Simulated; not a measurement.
Data:

Starting cell, Cu$_{3}$N (ReO3 type, space group Pm-3m):

```xyz
4
Lattice="3.7872 0.0000 0.0000 0.0000 3.7872 0.0000 0.0000 0.0000 3.7872" Properties=species:S:1:pos:R:3 pbc="T T T"
N      0.0000     0.0000     0.0000
Cu     1.8936     0.0000     0.0000
Cu     0.0000     0.0000     1.8936
Cu     0.0000     1.8936     0.0000
```

Scan: atom 2 (Cu, nearest neighbour N at 1.894 Å; its periodic images, 3.8 Å or more away, move with it) is displaced towards the nearest neighbour, direction (-1.000, 0.000, 0.000) in Cartesian axes, by s. The other atoms stay.

Level of theory: r2SCAN (plane waves to 500 eV, PAW, scalar-relativistic). k mesh 7×7×7 (Γ-centred), Fermi-Dirac smearing 0.05 eV. Energies are smeared free energies. Left out: 2 of 11 points, with atoms too close for the PAW data. Cu3N is run without spin polarisation. Cu3N was relaxed with its symmetry unable to fall. The zero of ΔE is the undisplaced structure.

The scan covers s from -0.304 to 0.304 Å in 9 points.

**Question.** Is this a single well or a double well?

**Answer.** A single well with its minimum at or next to zero displacement.

**Question.** Is the energy the same for equal positive and negative displacements?

**Answer.** Even: the same for both signs. With its periodic images moving along, the atom's site symmetry in this cell is 4/mmm.

**Question.** What force acts on the atom along the line at s = -0.304 Å?

**Answer.** 9.39 eV/Å.

**Question.** What is the energy change at s = 0.304 Å?

**Answer.** 1203 meV/cell.

**Question.** What is the force constant k = d²E/ds² of this move at s = 0?

**Answer.** 21.4 eV/Å².

(For displaced atoms, the force is minus the slope of the energy, and its curvature is a force constant, which sets phonon frequencies.)
